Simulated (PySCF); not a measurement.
A molecule has these computed properties:

| Item | Result |
|---|---|
| dipole moment (PBE/def2-TZVPD, PySCF; gas phase, geometry B3LYP-D3(BJ)/def2-TZVPD) | 7.06 D |
| highest occupied level (PBE/def2-TZVPD, PySCF; gas phase, geometry B3LYP-D3(BJ)/def2-TZVPD) | -4.82 eV |
| highest occupied level (B3LYP/def2-TZVPD, PySCF; gas phase, geometry r2SCAN-D4/def2-TZVPD) | -5.98 eV |
| mean static polarisability (B3LYP/def2-TZVPD, PySCF; gas phase, geometry r2SCAN-D4/def2-TZVPD) | 53.0 bohr³ |
| mean static polarisability (PBE/def2-TZVPD, PySCF; gas phase, geometry r2SCAN-D4/def2-TZVPD) | 54.0 bohr³ |
| dipole moment (CAM-B3LYP/def2-TZVPD, PySCF; gas phase, geometry r2SCAN-D4/def2-TZVPD) | 7.99 D |
| dipole moment (B3LYP/def2-TZVPD, PySCF; gas phase, geometry r2SCAN-D4/def2-TZVPD) | 7.47 D |
| highest occupied level (M06-2X/def2-TZVPD, PySCF; gas phase, geometry B3LYP-D3(BJ)/def2-TZVPD) | -7.67 eV |
| mean static polarisability (CAM-B3LYP/def2-TZVPD, PySCF; gas phase, geometry r2SCAN-D4/def2-TZVPD) | 51.8 bohr³ |

To which candidate do these values belong?
A. CAuO+ (SMILES [O+]#[C-]->[Au+])
B. MgO (SMILES [O]=[Mg])
C. CH3Mg+ (SMILES [CH3][Mg+])
D. ClMg (SMILES [Mg][Cl], multiplicity 2)

B, MgO (SMILES [O]=[Mg]). The others differ: CAuO+ (SMILES [O+]#[C-]->[Au+]) has highest occupied level -14.23 eV (PBE/def2-TZVPD, PySCF; gas phase, geometry B3LYP-D3(BJ)/def2-TZVP) and mean static polarisability 29.4 bohr³ (CAM-B3LYP/def2-TZVPD, PySCF; gas phase, geometry TPSSh-D3(BJ)/def2-TZVP); ClMg (SMILES [Mg][Cl], multiplicity 2) has dipole moment 3.63 D (CAM-B3LYP/def2-TZVPD, PySCF; gas phase, geometry B3LYP-D3(BJ)/def2-TZVPD) and dipole moment 3.37 D (PBE/def2-TZVPD, PySCF); CH3Mg+ (SMILES [CH3][Mg+]) has highest occupied level -12.15 eV (PBE/def2-TZVPD, PySCF; gas phase, geometry PBE0-D3(BJ)/def2-TZVP) and mean static polarisability 39.0 bohr³ (CAM-B3LYP/def2-TZVPD, PySCF; gas phase, geometry PBE0-D3(BJ)/def2-TZVP).
